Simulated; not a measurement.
The relaxed structure here is a generated cell of WS2: the first start was made by placing the elements on the sites of a structure type, and the end was not matched to a known phase here, so it may be hypothetical. Known forms of WS2 include space group No. 194.

The end point of a relaxation of WS$_{2}$. Calculation: PBEsol (plane waves to 420 eV, PAW, scalar-relativistic).

```xyz
6
Lattice="3.6606 -2.2107 0.0000 3.6606 2.2107 0.0000 -3.4192 0.0000 5.7176" Properties=species:S:1:pos:R:3 pbc="T T T"
S      3.3142     0.0000     3.7184
S     -1.5624     0.0000     4.8440
S      0.5878     0.0000     1.9992
S      5.4644     0.0000     0.8736
W      0.8574     0.0000     4.4960
W      3.0446     0.0000     1.2216
```

Q: Determine the symmetry and give the standard cell with its independent sites.

A: Space group C2/m (No. 12); a = 7.3212 Å, b = 4.4214 Å, c = 6.6620 Å, α = γ = 90.00°, β = 120.88°

```json
[
 {"atom": "S", "site": "4i", "symmetry": "m", "x": "0.2436", "y": "0.0000", "z": "0.3497"},
 {"atom": "S", "site": "4i", "symmetry": "m", "x": "0.3177", "y": "0.5000", "z": "0.1528"},
 {"atom": "W", "site": "4i", "symmetry": "m", "x": "0.0156", "y": "0.5000", "z": "0.2137"}
]
```

Q: Give the shortest distances between elements (the closest pairs, up to four, under 3.6 Å).

A: S–W 2.41 Å; S–S 2.69 Å; W–W 2.74 Å.

| Item | Value |
|---|---|
| Volume per atom | 15.42 Å³ |
| Density | 8.90 g/cm³ |
| Band gap | zero (metallic) |
| Density of states at the Fermi level | about 0.27 states/eV/atom (0.05 eV Fermi–Dirac broadening, 13×13×8 k-mesh) |

No spin polarisation in the result.

It was reached from a disturbed copy of a Fddd (No. 70) cell, against which it lies -0.56 eV/atom.
